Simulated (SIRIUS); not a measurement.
Worked example: self-consistent single point of ZnS (P2_1, 8 atoms in the cell; from Materials Project mp-10281, changed as shown) in SIRIUS.

Computed with PBE, PseudoDojo 0.5 standard norm-conserving PBE (tails mended) pseudopotentials (plane waves; SIRIUS).

The change in words: lattice vector a scaled by 1.01. Reference geometry (P6_3mc):
```
CELL_PARAMETERS angstrom
      3.77886     0.00000     0.00000
     -1.88943     3.27259     0.00000
      0.00000     0.00000    12.35422
ATOMIC_POSITIONS crystal
  Zn 0.66667 0.33333 0.74993
  Zn 0.33333 0.66667 0.24993
  Zn 0.00000 0.00000 0.50000
  Zn 0.00000 0.00000 0.00000
  S  0.66667 0.33333 0.93773
  S  0.33333 0.66667 0.43773
  S  0.00000 0.00000 0.68734
  S  0.00000 0.00000 0.18734
```

Reference input (self-consistent single point, DFT, PBE, plane waves, PseudoDojo 0.5 standard norm-conserving PBE (tails mended) pseudopotentials): parameters.ngridk = 5 5 1; parameters.xc_functionals = [XC_GGA_X_PBE, XC_GGA_C_PBE]; parameters.gk_cutoff = 9.165 1/bohr; parameters.pw_cutoff = 18.331 1/bohr; parameters.smearing = fermi_dirac; parameters.smearing_width = 0.000734986 Ha; potentials = PseudoDojo 0.5 standard norm-conserving PBE (tails mended) pseudopotentials; parameters.electronic_structure_method = pseudopotential; parameters.num_bands = 62; parameters.num_mag_dims = 0; parameters.num_dft_iter = 100; parameters.energy_tol = 1e-07 Ha. This run's input differs from it in these lines:

```diff
@@ -32,3 +32,3 @@
     "lattice_vectors": [
-      [7.1410085736, 0.0, 0.0],
+      [7.2124194341, 0.0, 0.0],
       [-3.5705052317, 6.1842950387, 0.0],
@@ -44,4 +44,4 @@
       "Zn": [
-        [1.8894312228, 1.0908615758, 9.2648032043],
-        [-2.2228e-06, 2.1817264242, 3.0876912043],
+        [1.914623902, 1.0908615758, 9.2648032043],
+        [0.012594098, 2.1817264242, 3.0876912043],
         [0.0, 0.0, 6.177112],
@@ -50,4 +50,4 @@
       "S": [
-        [1.8894312228, 1.0908615758, 11.5849264715],
-        [-2.2228e-06, 2.1817264242, 5.4078144715],
+        [1.914623902, 1.0908615758, 11.5849264715],
+        [0.012594098, 2.1817264242, 5.4078144715],
         [0.0, 0.0, 8.4915523242],
```

Output (repeated stretches shortened):

```
[find] density tolerance         : 1e-06
[find] total energy tolerance    : 1e-07
[find] iter_solver_tol (initial) : 0.01
[find] iter_solver_tol (target)  : 1e-13
[find] num_dft_iter              : 100
Charges and magnetic moments
--------------------------------------------------------------------------------
total charge          : 104.000000
[find] | SCF iteration   0 out of 100|
[diagonalize] iterative solver tolerance (occupied, empty): 0.01 0.01
[diagonalize] average number of iterations: 4.23077
[find] Charges and magnetic moments
[find] total charge          : 104.000000
[find] Energy
   [... lines left out ...]

[find] Charges and magnetic moments
[find] total charge          : 104.000000
[find] Energy
[find] smearing (-TS)                 :      -0.00000000
[find] Total energy                   :    -880.41963562 (Ha),   -1760.83927125 (Ry)
[find] Free energy (E-TS)             :    -880.41963562 (Ha),   -1760.83927125 (Ry)
[find] band gap (eV)                  :       2.23677409
[find] Efermi                         :       0.33821527
[find] iteration : 12, RMS (target) : 5.8958e-07 (1.0000e-06) , energy difference (target) : 2.2055e-11 (1.0000e-07)
[find] bands are converged : true
[find] iterative solver converged : true
[find] converged after 13 SCF iterations!
[find] Charges and magnetic moments
[find] total charge          : 104.000000
[find] Energy
[find] smearing (-TS)                 :      -0.00000000
[find] Total energy                   :    -880.41963562 (Ha),   -1760.83927125 (Ry)
[find] Free energy (E-TS)             :    -880.41963562 (Ha),   -1760.83927125 (Ry)
[find] band gap (eV)                  :       2.23677409
[find] Efermi                         :       0.33821527
[ground_state] === stress tensor components [kbar] ===
[ground_state] === stress_total ===
[ground_state]   -26.458589    3.247679    0.000000
[ground_state]     3.247679  -37.876062    0.000000
[ground_state]     0.000000    0.000000  -39.044208
[ground_state] ==== total Forces in Ha/bohr =====
   [... lines left out ...]
[ground_state] atom:    3, force:       0.0005917      0.0010583     -0.0002227
[ground_state] atom:    4, force:      -0.0007649     -0.0013566      0.0003734
[ground_state] atom:    5, force:       0.0007649      0.0013566      0.0003734
[ground_state] atom:    6, force:       0.0005888      0.0010534      0.0002827
[ground_state] atom:    7, force:      -0.0005888     -0.0010534      0.0002827
```

The run converged in 13 iterations. SIRIUS prints the stress tensor with tension positive. Against the reference run the free energy falls by 4.0 meV/atom, the pressure goes from 4.29 to 3.45 GPa and the largest force goes from 0.027 to 0.082 eV/Å.

The structure comes from a collection of computed structures, made at another level of theory; the collection holds predicted forms beside known ones. Its lattice was then scaled.

Cost on one core: roughly 6 core-minutes.

The gap that the log prints is read on the run's mesh, which can miss the band edges or a crossing.

“Tails mended”: in these copies of the files the far tail of each local potential was reset to the Coulomb form.
